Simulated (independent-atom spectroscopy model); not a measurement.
Angle-resolved photoemission from 2.9 nm Cr on SrTiO₃

Calculated: angle-resolved photoelectron peak ratio of a uniform film on a substrate, with effective attenuation lengths from TPP-2M inelastic mean free paths (nominal band gaps) corrected for elastic scattering by the single-scattering albedo, Dirac-Hartree-Slater cross sections, magic-angle geometry in the dipole approximation. Angles are from the surface normal. Film Cr (6.78 g/cm³) on SrTiO₃ (5.12 g/cm³), photon energy 5414.7 eV, peaks Cr 2s (film) and Ti 1s (substrate).

Attenuation lengths: 5.54 nm for the film peak in the film, 0.724 nm for the substrate peak in the film and 0.856 nm in the substrate.

The ratio is R = R∞·[1 − exp(−d/(L_f cos θ))]/exp(−d/(L_s cos θ)), with L_f and L_s the first two lengths and R∞ = 2.664 the ratio of the bulk signals, which holds the third.

```tsv
emission angle (°)	film/substrate ratio
0	59.6
10	64.2
20	80.8
30	123
40	246
```
